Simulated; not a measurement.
# ZnSn$_{3}$: distorted cells

These are results of DFT PBE, scalar-relativistic, plane waves, PAW, not measurements.

Cutoff 420 eV; k points 10×10×10 on the computed 4-atom cell (Γ-centred); Gaussian smearing, width 0.10 eV; no spin polarisation.

Reference cell:

```
CELL_PARAMETERS angstrom
0.00000 3.70069 3.70069
3.70069 0.00000 3.70069
3.70069 3.70069 0.00000
ATOMIC_POSITIONS crystal
Zn 0.00000 0.00000 0.00000
Sn 0.25000 0.25000 0.25000
Sn 0.75000 0.75000 0.75000
Sn 0.50000 0.50000 0.50000
```

Each variant moves atoms of this cell by the vectors given, if any (Å), and then applies a symmetric strain (tensor components, Cartesian axes). The reference cell isn't relaxed at this level. Energies are per atom at zero smearing, counted from the lowest variant. Pressure is positive in compression.

1. strain (xx yy zz yz xz xy, %) -0.20 -0.20 -0.20 0.00 0.00 0.00
2. strain (xx yy zz yz xz xy, %) -2.98 -2.98 -2.98 0.00 0.00 0.00
3. strain (xx yy zz yz xz xy, %) -3.81 -3.81 -3.81 0.00 0.00 0.00
4. strain (xx yy zz yz xz xy, %) -0.94 -3.94 -0.94 0.00 0.00 0.00

```csv
result,ΔE (meV/atom),P (GPa)
A,16.1,3.60
B,63.0,7.63
C,0.0,0.72
D,38.6,5.69
```

Problem. Which variant gave which result?

Solution. A is 4, B is 3, C is 1, D is 2. The pressure falls as the cell grows: from the smallest volume to the largest the variants are 3, 2, 4, 1.

Cost: 4 timed runs behind this (PBE single point; inputs of 4 atoms) took 9.7 to 21 s of wall time each, on one thread (processor not recorded). Launch command: `dft run input.yaml --threads 1 --pin off --max-ram 1331MiB --backend cpu --events-out ev --progress --plain --runs-dir out`. The program was a development build.
